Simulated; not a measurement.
# RaTe (CsCl-type structure)

Method: r²SCAN, scalar-relativistic; no spin polarisation; PAW, 600 eV, Γ-centred 6×6×6 mesh, 0.05 eV Gaussian smearing. The datasets are the program's generated set soft_2.

```cif
data_structure
_symmetry_space_group_name_H-M 'P 1'
_symmetry_Int_Tables_number 1
_cell_length_a 4.3455
_cell_length_b 4.3455
_cell_length_c 4.3455
_cell_angle_alpha 90.000
_cell_angle_beta 90.000
_cell_angle_gamma 90.000
_cell_volume 82.06
loop_
_atom_site_label
_atom_site_type_symbol
_atom_site_fract_x
_atom_site_fract_y
_atom_site_fract_z
_atom_site_occupancy
Ra1 Ra 0.00000 0.00000 0.00000 1
Te1 Te 0.50000 0.50000 0.50000 1
```

This is a trial structure: the heavier alkaline earths' oxides and chalcogenides take the rock-salt structure.

Cell and atoms are those of this level's equilibrium.

```
Space group                                           : Pm-3m (No. 221)
Volume                                                : 41.03 Å³/atom
Band gap                                              : 1.61 eV
Smallest direct gap                                   : 1.61 eV
Bader charges                                         : Ra 1.43; Te -1.43 e
Formation energy from the elements (0 K, uncorrected) : -1.87 eV/atom
Bulk modulus (Birch–Murnaghan)                        : 32 GPa
Pressure derivative B0′                               : 4.4
Shear modulus (Hill)                                  : 17.0 GPa
Young's modulus                                       : 43 GPa
Poisson's ratio                                       : 0.27
Elastically stable                                    : yes
```

Formal charges Ra²⁺, Te²⁻ balance and leave closed shells on every ion, so a band insulator is expected, and the gap is 1.61 eV.

Shannon's ionic radii give a check on the bond lengths: Ra²⁺ with 8 neighbours 1.48 Å + Te²⁻ 2.21 Å (six-fold value) = 3.69 Å against a computed mean of 3.76 Å. Sums and bonds agree within 3 %, so ion sizes set the bond lengths.

Kohn–Sham gaps of semilocal functionals lie under measured ones, often by a third or more. For elements this heavy, spin–orbit coupling would shift levels and gaps; it isn't included here.

Wall times with 2 atoms in the input, where recorded: r2SCAN single point (6 runs), 3.9 to 17 s each; r2SCAN elastic-constant run, 33 s. They ran on 2 threads of Arm Neoverse V2. Launch command: `dft run input.yaml --threads 2 --pin off --max-ram 3072MiB --backend cpu --events-out ev --progress --plain --runs-dir out`. The times give a sense of scale, and aren't a controlled comparison. The hosts were shared with other jobs. The program was a development build.
